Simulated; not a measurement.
A plane-wave DFT run (scalar-relativistic PAW potentials unless the input names others): input and command.

```yaml
crystal:
  lattice:
    - [4.0887621527, 0.0, 0.0]
    - [0.0, 5.3448587665, 0.0]
    - [-0.0538341233, 0.0, 5.3834123269]
  atoms:
    - { symbol: Sb, position: [0.5, 0.0, 0.5] }
    - { symbol: Sb, position: [0.0, 0.5, 0.5] }
    - { symbol: Pb, position: [0.0, 0.0, 0.0] }
    - { symbol: Pb, position: [0.5, 0.5, 0.0] }
basis:
  ecutwfc: 500
kpoints:
  mp_grid: { grid: [10, 8, 8] }
hamiltonian:
  xc: r2scan
scf:
  occupations: { method: gaussian, width: 0.1 }
  max_iter: 50
output:
  forces: true
  eigenvalues: true
  stress: true
accuracy: 2.5
```

```bash
dft run input.yaml --threads 1 --pin off --max-ram 1331MiB --backend cpu --events-out ev --progress --plain --runs-dir out
```

Task: Will this input run?

Result: The program refuses it, because of a value of the wrong type (accuracy: not typed → 2.5). Without that key it is accepted.

Abridged log:
```
Error: YAML parse error: error: line 24 column 1: unknown variant `2.5`, expected one of low, medium, high
  --> <input>:24:1
   |
22 |   eigenvalues: true
23 |   stress: true
24 | accuracy: 2.5
   | ^ unknown variant `2.5`, expected one of low, medium, high
```